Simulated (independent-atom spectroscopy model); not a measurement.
X-ray reflectivity of LiF / Al₂O₃

Simulated: specular X-ray reflectivity by Parratt recursion with Névot-Croce roughness and Henke factors; no beam divergence or background; θ is the grazing angle of incidence, not 2θ. Photon energy 10000 eV; layers from the top.

| layer | density (g/cm³) | thickness (nm) | roughness of its top (nm) |
| --- | --- | --- | --- |
| LiF | 2.28 | 3.98 | 0.83 |
| Al₂O₃ | 3.95 | substrate | 0.49 |

(θ (°), log₁₀ R): (0.100, 0.00), (0.150, 0.00), (0.200, -0.01), (0.250, -0.85), (0.300, -1.70), (0.350, -2.38), (0.400, -3.10), (0.450, -4.15), (0.500, -4.58), (0.550, -3.94), (0.600, -3.72), (0.650, -3.64), (0.700, -3.65), (0.750, -3.69), (0.800, -3.77), (0.850, -3.88), (0.900, -4.02), (0.950, -4.18), (1.000, -4.36), (1.050, -4.56), (1.100, -4.78), (1.150, -5.03), (1.200, -5.29), (1.250, -5.54), (1.300, -5.74), (1.350, -5.85), (1.400, -5.90), (1.450, -5.91), (1.500, -5.92), (1.550, -5.96), (1.600, -6.01), (1.650, -6.08), (1.700, -6.17), (1.750, -6.27), (1.800, -6.38), (1.850, -6.51), (1.900, -6.64), (1.950, -6.77), (2.000, -6.91), (2.050, -7.04)

The reflectivity stays below one half from 0.25° on. Away from its ends the grid shows 1 minimum deeper than 0.02 in log₁₀ R, and log₁₀ R is -7.0 at 2.05°.
